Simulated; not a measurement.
# AcOs3 in the TiAl3-type structure

Method: PBEsol, scalar-relativistic; no spin polarisation; PAW, 600 eV, 10×10×10 k-mesh, Gaussian smearing of 0.05 eV; PAW files: the program's generated set soft_2.

Space group I4/mmm (No. 139). a = 4.399 Å, b = 4.399 Å, c = 8.189 Å, α = 90.00°, β = 90.00°, γ = 90.00°
```
atom  site  symmetry       x       y       z
  Ac    2a     4/mmm  0.0000  0.0000  0.0000
  Os    2b     4/mmm  0.5000  0.5000  0.0000
  Os    4d      -4m2  0.0000  0.5000  0.2500
```

The structure was built from a prototype; whether the compound forms in it isn't claimed.

At this volume the pressure is -17.3 GPa, so the search was stopped short, and this level's equilibrium lies at a smaller volume.

The run used a cell of 4 atoms; the mesh refers to it.

```yaml
Volume: 19.81 Å³/atom
f_electrons_orthogonalised_atomic_orbitals: Ac 0.89
```

Fill in the band gap (PBEsol).

zero (metallic).

With 69 valence electrons in the calculation's cell and no magnetic order, the bands, two electrons each, can't all be full or empty: band theory demands a metal. (Only strong correlation, outside this picture, could make a Mott insulator of it.)

Scalar-relativistic only: spin–orbit splittings of the heavy atoms' levels are missing.

Run time: the PBEsol single point behind this (4 atoms in its input) took 46 s of wall time on 4 threads (processor not recorded). The program was a development build.
